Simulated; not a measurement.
# YTlPd, a cell with some sites substituted

```
Tl Y Pd
1.0
     7.41886    0.22500   -0.00938
    -3.51457    7.14647    0.00401
    -0.00450   -0.00038    3.67392
Tl Y Pd
3 3 3
Direct
  0.23222 0.00168 0.01005
  0.76584 0.75796 0.97262
  0.02277 0.25282 0.99960
  0.57807 0.00216 0.49012
  0.42141 0.39110 0.48803
  0.00698 0.60242 0.51159
  0.32722 0.66147 0.97889
  0.65692 0.32403 0.00332
  0.99222 0.01217 0.46878
```

Single point with PBE, no spin polarisation. Cutoff 420 eV, PAW datasets, 3×3×5 (shifted by 0, 0.5, 0.5 steps) k mesh, fermi-dirac filling (width 0.1 eV).

What do density and ELF say about some of the short contacts?

Tl–Pd at 2.48 Å: least valence density 0.54 e/Å³ and ELF 0.25 there. Y–Pd at 2.70 Å: least valence density 0.32 e/Å³ and ELF 0.18 there. Tl–Y at 3.08 Å: least valence density 0.18 e/Å³ and ELF 0.18 there. These are pseudo-fields; inside the PAW spheres they differ from the all-electron ones.

Metal or insulator?

It is a metal, with about 5.2 states/eV a cell as the mean within 0.25 eV of the Fermi level, mostly Y d (49 %) and Tl p (30 %).

Is it stable against the elements?

-0.48 eV an atom against the elements' usual phases (free molecules for gases, crystals otherwise, with no correction for O₂ or N₂), so it is bound against them; other compounds may still compete. Relaxing would lower it.

Is the cell too large or too small?

The pressure is 7.1 GPa (compression positive), so with the atoms held at these fractions the cell would first expand; the forces are large, so a full relaxation may end otherwise. The principal stresses 0.7, 9.4, 11.3 GPa differ, so its shape would change too.

Which atom feels the largest force, and which way?

The largest is on Tl1: 3.40 eV/Å, components (3.15, -0.41, -1.23). It makes 158° with the line to a nearest neighbour, Pd9 at 2.48 Å, pointing away from it.

Origin: a cell with some sites substituted, so it need not be a known compound. Caveats: the k mesh is coarse if the cell is a metal; atoms or cell far from equilibrium.

The run behind this (9 atoms in its input) took 45 s (wall time) on 2 threads of Arm Neoverse N1. Launch command: `dft run input.yaml --threads 2 --pin off --max-ram 2560MiB --backend cpu --events-out ev --progress --plain --runs-dir out`. The host was shared with other jobs. The program was a development build.
